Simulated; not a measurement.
GaN:
```yaml
crystal:
  lattice:
    - [3.18286, 0.00000, 0.00000]
    - [-1.59143, 2.75644, 0.00000]
    - [0.00000, 0.00000, 5.18543]
  atoms:
    - { symbol: Ga, position: [0.66667, 0.33333, 0.49918] }
    - { symbol: Ga, position: [0.33333, 0.66667, 0.99918] }
    - { symbol: N, position: [0.66667, 0.33333, 0.87582] }
    - { symbol: N, position: [0.33333, 0.66667, 0.37582] }
```

This is the PBEsol-relaxed structure. Cartesian axes are those of the cell as given.

**Question.** All from PBEsol in a plane-wave PAW code, unless another level is named. Predict the piezoelectric stress constants (proper, relaxed ions, C/m²).

**Answer.** e15 = e24 = -0.30, e31 = e32 = -0.43, e33 = 0.76.

**Question.** Predict the Hill bulk and shear moduli.

**Answer.** 188 and 107 GPa.

**Question.** And the elastic constants (relaxed ions, GPa)?

**Answer.** C11 = 344, C12 = 128, C13 = 92.3, C33 = 381, C44 = 91.5.

Space group P6_3mc (wurtzite). The cell was relaxed with PBEsol under the symmetry of its start.

Potentials: the earlier of the program's two PAW sets. The files were generated under PBE; for other functionals the program regenerates the frozen cores, and for LDA and PBEsol the local potential too.
